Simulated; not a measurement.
Starting cell, PbS (rock salt):

```
CELL_PARAMETERS angstrom
      0.00000     5.84567     5.84567
      2.92284     2.92284     5.84567
      2.92284     2.92284     0.00000
ATOMIC_POSITIONS crystal
  Pb 0.00000 0.00000 0.00000
  Pb 0.50000 0.00000 0.00000
  S  0.00000 0.50000 0.50000
  S  0.50000 0.50000 0.50000
```

A phonon eigenvector at X = (0.5, 0.5, 0.0) is frozen into this cell: atom i moves by Q times the vector below, so Q is the largest atomic displacement, in Å. The cell is held. It is one choice among 2 degenerate patterns. (q is in reciprocal vectors of the primitive cell; the cell shown is doubled to hold the pattern.)

```csv
atom,x,y,z
Pb1,0.000,-1.000,0.000
Pb2,0.000,1.000,0.000
S3,0.000,0.510,0.000
S4,0.000,-0.510,0.000
```

All values below come from LDA (plane waves to 420 eV, PAW, scalar-relativistic). k mesh 14×14×14 (Γ-centred), Fermi-Dirac smearing 0.05 eV. Energies are smeared free energies. PbS was relaxed with its symmetry unable to fall. Spin-orbit coupling is left out, though Pb is heavy. The relaxation of PbS began in Pnma and ended in this group. The zero of ΔE is the undisplaced structure.

The scan covers Q from -0.180 to 0.180 Å in 13 points.

Q: Is this a single well or a double well?

A: A single well with its minimum at or next to zero displacement.

Q: Which space group does the distorted structure have?

A: Cmcm (No. 63), lowered from Fm-3m.

Q: What is the energy change at Q = 0.180 Å?

A: 47.8 meV/cell.

Q: What harmonic wavenumber does the curvature at Q = 0 give?

A: 42 cm⁻¹.

(For displaced atoms, the force is minus the slope of the energy, and its curvature is a force constant, which sets phonon frequencies.)
